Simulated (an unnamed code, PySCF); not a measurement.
Name substances whose values fall in all of these windows: orbital gap 7 to 8.8 eV (r2SCAN/def2-TZVP, PySCF); atomisation energy 360 to 590 kcal/mol (CCSD(T)/CBS(cc-pV(Q+d)Z,cc-pV(5+d)Z) + [CCSDT(Q) - CCSD(T)]/cc-pV(D+d)Z + core + X2C, the unnamed code); highest occupied level -9.8 to -7.6 eV (r2SCAN/def2-TZVP, PySCF).

Several could match; the one computed here: 

| substance | orbital gap | atomisation energy | highest occupied level | conditions |
|---|---|---|---|---|
| Cl2F2Si (SMILES F[Si](F)(Cl)Cl) | 7.99 eV | 482.2 kcal/mol | -8.89 eV | gas phase, geometry B3LYP-D3(BJ)/def2-SVP; electronic, to ground-state atoms. No spin-orbit coupling |

Stability and synthesis are not judged here.
